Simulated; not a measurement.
A starting guess for Al₂Au:

```yaml
crystal:
  lattice:
    - [-1.67144, 1.67144, 4.09091]
    - [1.67144, -1.67144, 4.09091]
    - [1.67144, 1.67144, -4.09091]
  atoms:
    - { symbol: Au, position: [0.00000, 0.00000, 0.00000] }
    - { symbol: Al, position: [0.33530, 0.33530, 0.00000] }
    - { symbol: Al, position: [0.66470, 0.66470, 0.00000] }
```

Problem. What pressure and largest force component does r²SCAN (plane waves, PAW) find here?

Solution. 10.6 GPa and 0.03 eV/Å.

Problem. Cell and atoms are relaxed under the start's symmetry. What changes?

Solution. The volume grows by 10.8 % and the energy changes by -130 meV/atom; space group I4/mmm. Structure at the end of this first relaxation, on a 14 × 14 × 14 k-mesh:
```yaml
crystal:
  lattice:
    - [-1.81905, 1.81905, 3.82731]
    - [1.81905, -1.81905, 3.82731]
    - [1.81905, 1.81905, -3.82731]
  atoms:
    - { symbol: Au, position: [0.00000, 0.00000, 0.00000] }
    - { symbol: Al, position: [0.33551, 0.33551, 0.00000] }
    - { symbol: Al, position: [0.66449, 0.66449, 0.00000] }
```

The cell is a constructed one: a structure type filled with these elements; neither database checked (COD, Materials Project) lists it. COD files the formula under space group No. 225. Its standing as an ambient phase is unchecked. The cell was relaxed with r²SCAN under the symmetry of its start; whether a distortion lowers the energy is not shown. Spin–orbit coupling is left out wherever it is not named.

Potentials: the later of the program's two PAW sets.
